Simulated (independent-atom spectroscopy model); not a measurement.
Simulated: specular X-ray reflectivity by Parratt recursion with Névot-Croce roughness and Henke factors; no beam divergence or background; θ is the grazing angle of incidence, not 2θ. Photon energy 8047.8 eV (λ = 1.5406 Å).

Task: A film of Pt lies on SrTiO₃ (density 5.12 g/cm³, roughness 0.32 nm). What thickness, density and surface roughness give this curve?

(θ (°), log₁₀ R): (0.100, -0.02), (0.150, -0.02), (0.200, -0.03), (0.250, -0.04), (0.300, -0.05), (0.350, -0.07), (0.400, -0.08), (0.450, -0.11), (0.500, -0.15), (0.550, -0.26), (0.600, -0.67), (0.650, -0.80), (0.700, -1.38), (0.750, -1.23), (0.800, -1.39), (0.850, -2.04), (0.900, -1.66), (0.950, -1.70), (1.000, -2.35), (1.050, -2.20), (1.100, -1.95), (1.150, -2.27), (1.200, -2.90), (1.250, -2.36), (1.300, -2.29), (1.350, -2.76), (1.400, -3.11), (1.450, -2.59), (1.500, -2.60), (1.550, -3.14), (1.600, -3.30), (1.650, -2.83), (1.700, -2.87), (1.750, -3.42), (1.800, -3.51), (1.850, -3.06), (1.900, -3.10), (1.950, -3.64), (2.000, -3.73), (2.050, -3.28)

Result: The curve was made with thickness 21 nm, density 20.34 g/cm³ and roughness 0.19 nm. In a fit the fringe spacing fixes the thickness, the fringe contrast, and the critical angle where the film's is the higher one, the density, and the decay at high angle the roughness. Three successive clear minima on this grid, from 1.6° to 2°, give λ/(2Δsin θ) ≈ 22 nm without a refraction correction.
